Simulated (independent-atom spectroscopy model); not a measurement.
## X-ray reflectivity of SrTiO₃ / HfN / InP

Model calculation of the specular X-ray reflectivity by Parratt recursion with Névot-Croce roughness and Henke factors; no beam divergence or background; θ is the grazing angle of incidence, not 2θ. Photon energy 10000 eV; layers from the top.

| layer | density (g/cm³) | thickness (nm) | roughness of its top (nm) |
| --- | --- | --- | --- |
| SrTiO₃ | 4.48 | 26.6 | 0.34 |
| HfN | 13.22 | 2.35 | 0.78 |
| InP | 4.81 | substrate | 0.66 |

(θ (°), log₁₀ R): (0.080, -0.01), (0.110, -0.01), (0.140, -0.02), (0.170, -0.03), (0.200, -0.04), (0.230, -0.09), (0.260, -2.39), (0.290, -0.54), (0.320, -1.30), (0.350, -1.28), (0.380, -1.01), (0.410, -1.51), (0.440, -2.02), (0.470, -1.43), (0.500, -1.53), (0.530, -2.23), (0.560, -2.13), (0.590, -1.79), (0.620, -1.98), (0.650, -2.69), (0.680, -2.46), (0.710, -2.16), (0.740, -2.36), (0.770, -3.11), (0.800, -2.87), (0.830, -2.54), (0.860, -2.72), (0.890, -3.54), (0.920, -3.35), (0.950, -2.93), (0.980, -3.08), (1.010, -3.93), (1.040, -3.93), (1.070, -3.35), (1.100, -3.45), (1.130, -4.24), (1.160, -4.54), (1.190, -3.78), (1.220, -3.82), (1.250, -4.46), (1.280, -4.85), (1.310, -4.18), (1.340, -4.19), (1.370, -4.66), (1.400, -4.84), (1.430, -4.49), (1.460, -4.54), (1.490, -4.87), (1.520, -4.86), (1.550, -4.70)

The reflectivity stays below one half from 0.26° on. Away from its ends the grid shows 12 minima deeper than 0.02 in log₁₀ R, and log₁₀ R is -4.7 at 1.55°.
